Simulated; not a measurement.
In PBEsol (plane waves, PAW), TaW in the rock salt structure (Fm-3m) relaxes to a = 5.313 Å. Ta has 6 nearest neighbours from 2.66 Å (octahedral); W has 6 nearest neighbours from 2.66 Å (octahedral). Its formation energy from the elements is 1.23 eV/atom, with no fitted shifts.

Electronic character: metallic (no gap). Gap from PBEsol with spin–orbit coupling: none (metallic).

The bulk modulus is 193 GPa. The relaxed-ion elastic constants in GPa are C11 = 513, C12 = 32.4, C44 = -91.0. The highest mode at Γ lies at 6.77 THz.

The start of the workflow was typed in or built on a structure type; neither database checked (COD, Materials Project) lists it. Its standing as an ambient phase is unchecked. Symmetry was held in the PBEsol relaxation. At this level the phase is mechanically unstable. No spin polarisation was allowed. Its formation energy is positive at this level, so the cell may be metastable or incomplete. As this level gives no gap, shear constants depend on the k-mesh and smearing (Fermi–Dirac, 0.1 eV here). As this level gives no gap, phonon frequencies hold no LO–TO term and depend on the k-mesh and smearing (Fermi–Dirac, 0.1 eV here). The references are the lowest solids computed at this level, not always the standard phases. Spin–orbit coupling is left out wherever it is not named.

Potentials: the earlier of the program's two PAW sets. The files were generated under PBE; for other functionals the program regenerates the frozen cores, and for LDA and PBEsol the local potential too.
